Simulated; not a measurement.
**PbSe with Sr replacing Pb: which input changes reach the field gradients?**

Cell: a supercell of PbSe (rock salt type, Fm-3m) built from a structure deposited in the COD, with all atoms left at the host's positions.

Space group Fm-3m (No. 225); a = 18.3639 Å.

```csv
site,Wyckoff,site symmetry,x,y,z
Sr,4a,m-3m,0.0000,0.0000,0.0000
Pb2,48h,m.m2,0.1667,0.1667,0.0000
Pb5,32f,.3m,0.3333,0.1667,0.1667
Pb15,24e,4m.m,0.5000,0.5000,0.3333
Se28,32f,.3m,0.1667,0.1667,0.1667
Se30,24e,4m.m,0.5000,0.5000,0.1667
Se32,48i,m.m2,0.5000,0.3333,0.3333
Se41,4b,m-3m,0.5000,0.5000,0.5000
```

One atom of each set is listed; the run and its k-mesh use a cell of 54 atoms with edges of 12.99, 12.99, 12.99 Å.

Reference run. The numbers come from a DFT calculation (PBE, plane waves and PAW, scalar-relativistic, 420 eV cutoff, Γ-centred 2×2×2 k-points, Fermi–Dirac smearing 0.01 eV).

It gives V_zz (10²¹ V/m²) Se30 -8.43 (η 0.00), Pb15 2.38 (η 0.00), among others. Each of these runs changes the input as listed (caps on SCF iterations aside):

A. crystal.symmetry: not typed → {detect: false}; scf.convergence.dr2_threshold: not typed → 0.0001; scf.initial_density.chi_scale: not typed → 0.1
B. kpoints.mp_grid.grid: [2, 2, 2] → [3, 3, 3]; scf.initial_density.chi_scale: not typed → 0.3

Problem. How does each run end, and how far do the gradients move?

Solution. 

```tsv
run	Se30 V_zz (η)	Pb15 V_zz (η)	largest change of a gradient tensor, all atoms	note
A	-8.43 (0.00)	2.38 (0.00)	0.00	converged
B	-8.31 (0.00)	2.22 (0.00)	0.16	converged
```

Run B moves them most, on Pb15 (V_zz from 2.38 to 2.22); against its own size the tensor moves most on Pb2 among sites above 0.3 (by 0.10, V_zz from 0.41 to 0.31).

In run B the shift comes from kpoints.mp_grid.grid: the other keys steer the path to self-consistency or leave the density as it is.

On the reference run: The defect repeats with the cell of 54 atoms, so it feels its images: sites between two images don't show the values beside a lone defect, and zeros or small values of η there can come from the images' arrangement. Spin–orbit coupling is left out, which by the program's warning shifts gradients at and beside heavy atoms such as Pb by some per cent, and by up to a factor of two. With a gap of 0.4 eV on this mesh, small gradients can still move by 0.1 × 10²¹ V/m² or more as the k-mesh gets denser. The neighbours have not yet relaxed around the defect (largest force 0.030 eV/Å), so a real crystal will differ.

Timing: 3 timed runs behind this (inputs of 54 atoms) took 1.9 to 5.2 min of wall time each, on 4 threads of Arm Neoverse V1. Launch command: `dft run input.yaml --threads 4 --pin off --max-ram 10240MiB --backend cpu --events-out ev --progress --plain --runs-dir out`. The machines were shared, so the times are rough. The program was a development build.
